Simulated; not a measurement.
ZnO:
```
ZnO
1.0
    0.00000     2.30905     2.30905
    2.30905     0.00000     2.30905
    2.30905     2.30905     0.00000
Zn O
1 1
Cartesian
  0.00000   0.00000   0.00000
  1.15452   1.15452   1.15452
```

Relaxed with PBE. Special points in fractions of this cell's reciprocal vectors: Γ (0.000, 0.000, 0.000); X (0.500, 0.000, 0.500); U (0.625, 0.250, 0.625); K (0.375, 0.375, 0.750); L (0.500, 0.500, 0.500); W (0.500, 0.250, 0.750).

**Question.** List the band energies nearest the valence-band maximum at these points for PBE (plane waves, PAW).

**Answer.** In eV from the valence-band maximum; about four levels below and three above (degenerate sets whole), none deeper than 8.9 eV; … stands for higher levels left out; points with the same levels are listed once.

| k | below | above |
|---|---|---|
| Γ | -4.41 -4.41 0.00 0.00 0.00 | … |
| X | -4.27 -3.17 -2.12 -2.12 | … |
| U | -4.03 -3.99 -2.59 -1.63 | … |
| L | -4.32 -4.32 -4.09 -0.76 -0.76 | … |
| W | -3.96 -3.61 -2.82 -2.04 | … |

Space group F-43m (zinc blende). The first step of the workflow began from a Materials Project structure, measured or hypothetical; the Crystallography Open Database files this formula in space group No. 216, but the cells were not matched. It is not the phase usual at ambient conditions (space group No. 186). The cell was relaxed with PBE under the symmetry of its start; whether a distortion lowers the energy is not shown.

Potentials: the later of the program's two PAW sets.
